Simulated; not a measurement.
Input:

Input:
```yaml
crystal:
  lattice:
    - [3.093717828, -1.8564369895, 0.0]
    - [3.093717828, 1.8564369895, 0.0]
    - [0.0, 0.0, 7.7946900143]
  atoms:
    - { symbol: Cl, position: [0.6375005867, 0.3624994133, 0.3865138813] }
    - { symbol: Cl, position: [0.8624994133, 0.1375005867, 0.8865138813] }
    - { symbol: Cl, position: [0.1375005867, 0.8624994133, 0.1134861187] }
    - { symbol: Cl, position: [0.3624994133, 0.6375005867, 0.6134861187] }
kpoints:
  mp_grid: { grid: [9, 9, 4] }
  band_path:
    path:
      - [[0.0, 0.0, 0.0], [0.5, 0.5, 0.0], [0.3400200055, 0.6599799945, 0.0]]  # Γ-Y-F_0
      - [[-0.3400200055, 0.3400200055, 0.0], [0.0, 0.0, 0.0], [0.0, 0.0, 0.5], [-0.3400200055, 0.3400200055, 0.5]]  # Δ_0-Γ-Z-B_0
      - [[0.3400200055, 0.6599799945, 0.5], [0.5, 0.5, 0.5], [0.5, 0.5, 0.0]]  # G_0-T-Y
      - [[0.0, 0.0, 0.0], [0.0, 0.5, 0.0], [0.0, 0.5, 0.5], [0.0, 0.0, 0.5], [0.5, 0.5, 0.5]]  # Γ-S-R-Z-T
      - [VBM, CBM]
    npoints: 10
basis: { xc_grid: 2 }
hamiltonian:
  xc: lda
  pseudopotentials: { paw: { folder: ./paw }, kind: paw }
scf:
  n_extra_bands: 8
  convergence: { dr2_threshold: 0.0000000001 }
  occupations: { method: fixed }
checkpoint: { write: static.run }
output:
  forces: true
  stress: true
  eigenvalues: true
  cutoff_correction: 700 eV
  dos:
    e_range: [-15.0, 12.0]
    de: 0.05
    nscf_kmesh: { grid: [13, 13, 6] }
    projected: { site_lists: { cell: [Cl] } }
```

Output (shortened):

```
Pseudopotential: Cl, paw, valence charge 7
Functional definition: SPW92
Crystal: 4 atoms, lattice volume = 89.534 Å³
Basis set: ecut = 420 eV, 1755 PW (Γ), exchange–correlation on 50×50×108 points (8 copies of the dense FFT grid, shifted against one another)
Bands: 22, of which v1, the nominal top of the filled ones, is band 14 counted from 1 (13 counted from 0)
Symmetry: 8 space group operations
Space group: Cmce (ITA 64), of the structure as read, at distance tolerance 4.5e-5 Å
k-points: 75 of 324
SCF iter   1: F=—  HF=-4176.720703 eV  |F-HF|=—  |Δ(HF+E_count)|=         —  Δρ=5.01e-2  dr2=1.16e0  ethr=3.10e-3  ⟨swp⟩=4.4  Hψ=7230  notcnv=0  defer=450
preconditioner: auto → Resta (q_TF=auto, 2.248 Å⁻¹)
SCF iter   2: F=—  HF=-4176.346099 eV  |F-HF|=—  |Δ(HF+E_count)|=   3.75e-1  Δρ=2.45e-2  dr2=2.87e-1  ethr=3.10e-3  ⟨swp⟩=2.0  Hψ=2400  notcnv=0  defer=450
SCF iter   3: F=—  HF=-4176.240324 eV  |F-HF|=—  |Δ(HF+E_count)|=   1.06e-1  Δρ=1.79e-3  dr2=1.61e-3  ethr=1.03e-3  ⟨swp⟩=2.1  Hψ=2636  notcnv=0  defer=450
SCF iter   4: F=—  HF=-4176.239989 eV  |F-HF|=—  |Δ(HF+E_count)|=   3.36e-4  Δρ=4.26e-4  dr2=1.75e-4  ethr=5.76e-6  ⟨swp⟩=2.0  Hψ=3445  notcnv=0  defer=450
SCF iter   5: F=—  HF=-4176.239992 eV  |F-HF|=—  |Δ(HF+E_count)|=   3.23e-6  Δρ=7.50e-5  dr2=6.41e-6  ethr=6.25e-7  ⟨swp⟩=1.0  Hψ=1435  notcnv=0  defer=450
SCF iter   6: F=—  HF=-4176.239992 eV  |F-HF|=—  |Δ(HF+E_count)|=   2.18e-7  Δρ=2.27e-5  dr2=3.07e-7  ethr=2.29e-8  ⟨swp⟩=2.3  Hψ=2458  notcnv=0  defer=449
SCF iter   7: F=—  HF=-4176.239991 eV  |F-HF|=—  |Δ(HF+E_count)|=   5.42e-7  Δρ=7.05e-6  dr2=2.84e-8  ethr=1.10e-9  ⟨swp⟩=2.5  Hψ=2552  notcnv=0  defer=414
SCF iter   8: F=—  HF=-4176.239991 eV  |F-HF|=—  |Δ(HF+E_count)|=   1.07e-8  Δρ=6.12e-7  dr2=3.31e-10  ethr=1.01e-10  ⟨swp⟩=2.3  Hψ=2336  notcnv=0  defer=414
SCF iter   9: F=-4176.239991 eV  HF=-4176.239991 eV  |F-HF|=1.82e-12  |Δ(HF+E_count)|=  6.18e-11  Δρ=8.14e-8  dr2=6.58e-12  ethr=1.00e-12  ⟨swp⟩=13.9  Hψ=12312  notcnv=0
SCF 1 converged in 9 iterations: F = -4176.239991 eV  dr2 = 6.58e-12
NSCF: frozen V_eff on 52 k-points
NSCF: frozen V_eff on 52 k-points
NSCF: frozen V_eff on 52 k-points
NSCF: frozen V_eff on 52 k-points
NSCF: frozen V_eff on 44 k-points
NSCF: frozen V_eff on 15 k-points
NSCF: frozen V_eff on 21 k-points
NSCF: frozen V_eff on 18 k-points
NSCF: frozen V_eff on 12 k-points
NSCF: frozen V_eff on 7 k-points
NSCF: frozen V_eff on 5 k-points
NSCF: frozen V_eff on 13 k-points
NSCF: frozen V_eff on 3 k-points
NSCF: frozen V_eff on 125 k-points
NSCF: frozen V_eff on 196 k-points
SCF converged after 9 iterations
Free energy (F): -4176.239991 eV
Harris-Foulkes:  -4176.239991 eV  (|F-HF|=1.82e-12)
Internal energy: -4176.239991 eV  (E = F + TS)
E sigma→0 (E₀):  -4176.239991 eV
Estimated correction to a cutoff of 700 eV: -0.002086 eV
Fermi energy:    2.905949 eV
--- Per-component energies (eV) ---
  E_band       = -93.266917
  E_kinetic    = 606.433077
  E_local      = -880.053803  (includes V_loc(G=0)·N_el)
  E_nonlocal   = 132.495505
  E_hartree    = 261.847412
  E_xc         = -422.405400
  E_vxc        = -460.555355  (∫ρ·V_xc dr)
  E_paw        = -2499.032816  (= ΣΔE_a)
  E_vpaw       = -15.281607  (= ΣTr[D̂ρ^β])
  E_aug_tail   = 0.000471  (compensation charges beyond the density's cutoff)
  E_ewald      = -1376.286405
  E_core_change = 0.761968  (= ΣΔE_core)
  E_smearing   =  0.000000  (= −TS)
  E_closure    = 0.000000  (closes the sum)
  Σ components = -4176.239991   (vs F -4176.239991, Δ=0.00e0)
  [band-id]    e_kinetic+e_local+e_nonlocal+2·e_hartree+e_vxc+e_vpaw+e_augmentation_tail = -93.266887   (vs E_band -93.266917, Δ=2.99e-5)
--- Forces (eV/Å), atoms counted from 1 ---
  atom   1  Cl     0.00000000    -0.00064200     0.00117352
  atom   2  Cl     0.00000000     0.00064200     0.00117352
  atom   3  Cl     0.00000000    -0.00064200    -0.00117352
  atom   4  Cl     0.00000000     0.00064200    -0.00117352
  max |Σ_I F_I| component: 6.94e-18 eV/Å
--- Stress (GPa, compression-positive) ---
        0.000333       0.000000       0.000000
        0.000000       0.002573       0.000000
        0.000000       0.000000       0.001900
  P = ⅓ Tr σ = 0.0016 GPa (0.016 kbar)
--- Band table (eV; the first three rows and the last of 75) ---
  k-point 0: bands = ["-14.3613", "-13.6938", "-10.8894", "-9.1602", "-3.5220", "-1.3472", "0.2447", "0.4601", "0.5242", "0.8386", "1.4479", "2.1744", "2.5331", "2.9059", "4.7769", "5.8357", "9.5688", "9.6392", "10.2540", "12.4569", "13.1967", "13.6841"]
  k-point 1: bands = ["-14.2854", "-13.8231", "-10.6338", "-9.4310", "-3.2129", "-1.7349", "0.3697", "0.5636", "0.7112", "0.7842", "1.3431", "1.9944", "2.5965", "2.8584", "4.8655", "5.6122", "9.7207", "9.8369", "10.6084", "12.1675", "13.1111", "13.3174"]
  k-point 2: bands = ["-14.0788", "-14.0788", "-10.0403", "-10.0403", "-2.4967", "-2.4967", "0.6667", "0.6667", "0.6751", "0.6751", "1.5613", "1.5613", "2.7351", "2.7351", "5.1766", "5.1766", "9.9457", "9.9457", "11.4604", "11.4604", "13.0827", "13.0827"]
  k-point 74: bands = ["-13.6876", "-13.6876", "-9.8062", "-9.8062", "-2.5329", "-2.5329", "-1.6637", "-1.6637", "0.0409", "0.0409", "1.5666", "1.5666", "1.6207", "1.6207", "5.1530", "5.1530", "11.4196", "11.4196", "12.1850", "12.1850", "12.8223", "12.8223"]
```

Cost: about 40 core-seconds (a rough figure) on shared cores.

The cell was relaxed with LDA under the symmetry of its start. The substance is a gas or liquid at ambient conditions; this is its low-temperature solid. The volume lies over 15 % below that of the usual cell of this phase: another minimum, or an error of the functional. A crystal of weakly bound units computed without a dispersion correction: the cell and the soft elastic constants depend strongly on that.

Potentials: the earlier of the program's two PAW sets. The files were generated under PBE; for other functionals the program regenerates the frozen cores, and for LDA and PBEsol the local potential too.

The program is a plane-wave DFT code.
